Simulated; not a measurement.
TaP in space group I4_1md (No. 109; Ta on 4a, P on 4a) at seven volumes, PBEsol in a plane-wave PAW code, shape and atoms relaxed at each. One row is withheld.

```tsv
V (Å³/atom)	P (GPa)
14.049	24.87
14.512	15.28
14.975	7.05
15.438	0.00
15.901	-6.04
16.364	?
16.827	-15.64
```

Q: Fit the shown pressures and predict the withheld one.

A: P = (3/2)B₀(x^(7/2) − x^(5/2))[1 + (3/4)(B′ − 4)(x − 1)] with x = (V₀/V)^(2/3). Least squares on the six rows gives V₀ = 15.438 Å³/atom, B₀ = 217 GPa, B′ = 4.13. At V = 16.364, x = 0.9619 and P = -11.21 GPa. The run itself gave -11.22 GPa.

The workflow started from a Materials Project entry (that database holds measured and hypothetical structures alike); the Crystallography Open Database copy checked does not list it. COD files the formula under space group No. 141, a centrosymmetric description of nearly the same structure. The accepted structure of TaP, a Weyl semimetal, is the non-centrosymmetric I4_1md cell used here. The PBEsol relaxation kept the symmetry of its start; of distortions, only those at the zone centre were tested. The run is not spin-polarised. Spin–orbit coupling is left out wherever it is not named.

Potentials: the later of the program's two PAW sets.
